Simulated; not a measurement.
According to DFT-PBEsol with PAW potentials, BaSn₂ in the trigonal phase (P-3m1; Ba on 1b, Sn on 2d) relaxes to a = 4.681 Å, c = 5.428 Å. Its formation energy from the elements is -630 meV/atom, with no fitted shifts.

Electronic character: no gap, with almost no states at the Fermi level (zero-gap or semimetallic). The screened hybrid HSE06 puts the gap at 0.31 eV (a hybrid on a coarse mesh can open a false gap in a semimetal). Gap from PBEsol with spin–orbit coupling: none (metallic).

An equation-of-state fit gives a bulk modulus of 35.9 GPa. Bader charges are Ba +1.12, Sn -0.56 e.

The measured cell (COD 8102994; 293 K, pressure taken as ambient) has 34.65 Å³ per atom; the computed volume differs by -0.9 %, which includes thermal expansion and zero-point motion.

The workflow started from an entry of the Crystallography Open Database (COD, 293 K). Whether it is the stable phase at ambient conditions was not checked. The PBEsol relaxation kept the symmetry of its start; whether a distortion lowers the energy is not shown. Axis ratios of metals converge slowly with the k-mesh, so a and c are less sure than the volume. The references are the lowest solids computed at this level, not always the standard phases. Scalar-relativistic: spin–orbit coupling is off unless named, which matters more the heavier the elements.

Potentials: the later of the program's two PAW sets.
